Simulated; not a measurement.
Al2ZnO4 (spinel, Fd-3m) under volume change, the unnamed program at the PBEsol level (PAW), atoms relaxed at each volume in a fixed cubic cell.

```csv
V (Å³/atom),E − E(relaxed) (meV/atom),P (GPa),gap on the k-mesh (eV)
8.606,56.9,23.23,4.70
8.890,24.0,14.25,4.45
9.173,5.7,6.58,4.21
9.457,0.0,0.02,3.98
9.741,5.1,-5.59,3.77
10.024,19.3,-10.39,3.56
10.308,41.5,-14.48,3.36
```

What does a third-order Birch–Murnaghan fit give for V₀, B₀ and B′?

V₀ = 9.46 Å³/atom, B₀ = 202 GPa, B′ = 4.2.

How does the gap respond to pressure near equilibrium?

dE_g/d ln V ≈ -7.4 eV, so dE_g/dP = −(dE_g/d ln V)/B₀ ≈ 37 meV/GPa (for the gap sampled on this mesh).

The cell was relaxed with PBEsol under the symmetry of its start; of distortions, only those at the zone centre were tested.

Potentials: the later of the program's two PAW sets.
